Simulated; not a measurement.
Relaxed-ion elastic tensor of InAs (CsCl type, Pm-3m) in GPa (Voigt order), the unnamed program at the PBEsol level (PAW); density 7.31 g/cm³, 21.55 Å³ per atom.

|  | 1 | 2 | 3 | 4 | 5 | 6 |
|---|---|---|---|---|---|---|
| 1 | 67.6 | 66.7 | 66.7 | 0.0 | 0.0 | 0.0 |
| 2 | 66.7 | 67.6 | 66.7 | 0.0 | 0.0 | 0.0 |
| 3 | 66.7 | 66.7 | 67.6 | 0.0 | 0.0 | 0.0 |
| 4 | 0.0 | 0.0 | 0.0 | 16.1 | 0.0 | 0.0 |
| 5 | 0.0 | 0.0 | 0.0 | 0.0 | 16.1 | 0.0 |
| 6 | 0.0 | 0.0 | 0.0 | 0.0 | 0.0 | 16.1 |

Is the crystal mechanically stable?

On the edge, within the error: the smallest eigenvalue of C is 0.9 GPa.

Work out the Voigt and Reuss bounds. Is their mean of use?

K_V = 67.0, K_R = 67.0; G_V = 9.8, G_R = 1.1 GPa. The bounds lie so far apart that a Hill average or a Debye temperature from it would say little.

A made-up cell: these elements were put on the sites of a structure type; neither database checked (COD, Materials Project) lists it. It is not the phase usual at ambient conditions (space group No. 216). Symmetry was held in the PBEsol relaxation; of distortions, only those at the zone centre were tested. As this level gives no gap, shear constants depend on the k-mesh and smearing (Fermi–Dirac, 0.1 eV here).

Potentials: the earlier of the program's two PAW sets. The files were generated under PBE; for other functionals the program regenerates the frozen cores, and for LDA and PBEsol the local potential too.
